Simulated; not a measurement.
EuAl₂Ge₂:
```yaml
crystal:
  lattice:
    - [4.21655, 0.00000, 0.00000]
    - [-2.10828, 3.65164, 0.00000]
    - [0.00000, 0.00000, 7.18710]
  atoms:
    - { symbol: Eu, position: [0.00000, 0.00000, 0.00000], spin: 7.0 }
    - { symbol: Ge, position: [0.33333, 0.66667, 0.26612], spin: -0.1 }
    - { symbol: Ge, position: [0.66667, 0.33333, 0.73388], spin: -0.1 }
    - { symbol: Al, position: [0.33333, 0.66667, 0.62913] }
    - { symbol: Al, position: [0.66667, 0.33333, 0.37087] }
```

Relaxed with r²SCAN. Special points in fractions of this cell's reciprocal vectors: Γ (0.000, 0.000, 0.000); M (0.500, 0.000, 0.000); K (0.333, 0.333, 0.000); A (0.000, 0.000, 0.500); L (0.500, 0.000, 0.500); H (0.333, 0.333, 0.500).

Question: List the band energies nearest the Fermi level at these points for DFT-r²SCAN with PAW potentials.

Answer: In eV from the Fermi level; about four levels below and three above (degenerate sets whole), none deeper than 8.9 eV; points with the same levels are listed once.

| k | below | above |
|---|---|---|
| Γ ↑ | -0.33 -0.33 -0.23 -0.04 | 0.51 0.51 0.96 |
| M ↑ | -0.29 -0.28 -0.21 -0.19 | 2.04 2.67 3.46 |
| K ↑ | -0.32 -0.26 -0.26 -0.22 | 1.94 2.76 2.76 |
| A ↑ | -0.29 -0.23 -0.13 -0.13 | 0.18 1.59 1.59 |
| L ↑ | -0.28 -0.17 -0.06 -0.03 | 0.70 1.91 2.18 |
| H ↑ | -0.31 -0.31 -0.26 -0.26 -0.22 | 1.30 1.30 3.55 |
| Γ ↓ | -1.81 -1.81 -0.19 -0.10 -0.10 | 0.48 1.56 2.36 |
| M ↓ | -2.79 -2.48 -1.70 -0.20 | 2.42 2.66 4.04 |
| K ↓ | -4.76 -2.38 -2.38 -2.38 | 2.20 3.24 3.24 |
| A ↓ | -1.46 -1.46 -0.86 -0.86 | 0.29 1.74 2.04 2.04 |
| L ↓ | -3.04 -2.98 -1.19 -1.08 | 0.45 0.49 2.16 |
| H ↓ | -4.34 -3.22 -2.18 -2.18 | 1.68 1.68 3.64 |

Space group P-3m1. The workflow started from an entry of the Crystallography Open Database (COD, 293 K). Whether it is the stable phase at ambient conditions was not checked. The cell was relaxed with r²SCAN under the symmetry of its start; its stability against distortions is not shown here. Magnetic state: ferromagnetic, the only order run, not a proven ground state. The cell computed holds one magnetic atom, so no antiferromagnetic order was within reach. Caveat: open 4f shells can settle in a state that is not the lowest. Other orbital occupations within this spin state were not tried. No Hubbard U is applied. Scalar-relativistic: spin–orbit coupling is off unless named, which matters more the heavier the elements.

Potentials: the later of the program's two PAW sets.
